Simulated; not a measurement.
Task: Write an input for a single-point calculation of YbNi3 with PBE+U (U_eff = 6 eV on Yb 4f) (scalar-relativistic), a cutoff of 420 eV (density cutoff 4 times that), a Γ-centred 4×4×4 mesh and Gaussian smearing of 0.05 eV, with collinear spin, starting moments 0.00, 0.80, 0.80, 0.80 μB on the atoms in order. Forces, stress and eigenvalues are wanted, and also Löwdin populations, the open shells' occupation matrices. The structure:
```
CELL_PARAMETERS angstrom
4.0141167871 0.0000000000 0.0000000000
0.0000000000 4.0141167871 0.0000000000
0.0000000000 0.0000000000 4.0141167871
ATOMIC_POSITIONS crystal
Yb 0.0000000000 0.0000000000 0.0000000000
Ni 0.0000000000 0.5000000000 0.5000000000
Ni 0.5000000000 0.5000000000 0.0000000000
Ni 0.5000000000 0.0000000000 0.5000000000
```

Result: 
```yaml
crystal:
  lattice:
    - [4.0141167871, 0.0, 0.0]
    - [0.0, 4.0141167871, 0.0]
    - [0.0, 0.0, 4.0141167871]
  atoms:
    - { symbol: Yb, position: [0.0, 0.0, 0.0] }
    - { symbol: Ni, position: [0.0, 0.5, 0.5], spin: 0.8 }
    - { symbol: Ni, position: [0.5, 0.5, 0.0], spin: 0.8 }
    - { symbol: Ni, position: [0.5, 0.0, 0.5], spin: 0.8 }
basis:
  ecutwfc: 420
  ecutrho_ratio: 4
kpoints:
  mp_grid: { grid: [4, 4, 4] }
hamiltonian:
  xc: pbe
  hubbard: { sites: [{ species: Yb, l: f, u_eff: 6.0 }] }
scf:
  occupations: { method: gaussian, width: 0.05 }
output:
  forces: true
  stress: true
  eigenvalues: true
  populations: true
  hubbard: { sites: [{ species: Yb, l: f }] }
magnetization:
  spin_polarized: true
```

Launched as:
```sh
dft run input.yaml --threads 2 --pin off --max-ram 2662MiB --backend cpu --events-out ev --progress --plain --runs-dir out
```

Run as written, it has 78 valence electrons, 1237 plane waves at Γ, 48 symmetry operations and 10 irreducible k-points; it took 34 SCF iterations in all. Cost: 35 s on 2 threads of Arm Neoverse V1 (shared host), peak memory 0.41 GiB.

This is a trial structure made by placing the elements on a prototype's sites, so it needn't be the stable form.
